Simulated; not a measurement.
GaAs in space group Pa-3 (No. 205; Ga on 8c, As on 8c) at seven volumes, DFT-PBEsol with PAW potentials, atoms relaxed at each in a fixed cubic cell. One row is withheld.

```
V (Å³/atom)  P (GPa)
-----------  -------
18.908             ?
19.532          4.82
20.155          2.20
20.778          0.00
21.402         -1.85
22.025         -3.41
22.648         -4.72
```

### Question
Fit the shown pressures and predict the withheld one.

### Answer
Third-order Birch–Murnaghan: P = (3/2)B₀(x^(7/2) − x^(5/2))[1 + (3/4)(B′ − 4)(x − 1)] with x = (V₀/V)^(2/3). Least squares on the six rows gives V₀ = 20.778 Å³/atom, B₀ = 67.22 GPa, B′ = 4.76. At V = 18.908, x = 1.0649 and P = 7.94 GPa. The run itself gave 7.92 GPa.

The workflow started from a Materials Project entry (that database holds measured and hypothetical structures alike); the Crystallography Open Database copy checked does not list it. It is not the phase usual at ambient conditions (space group No. 216). The cell was relaxed with PBEsol under the symmetry of its start; whether a distortion lowers the energy is not shown.

Potentials: the earlier of the program's two PAW sets. The files were generated under PBE; for other functionals the program regenerates the frozen cores, and for LDA and PBEsol the local potential too.
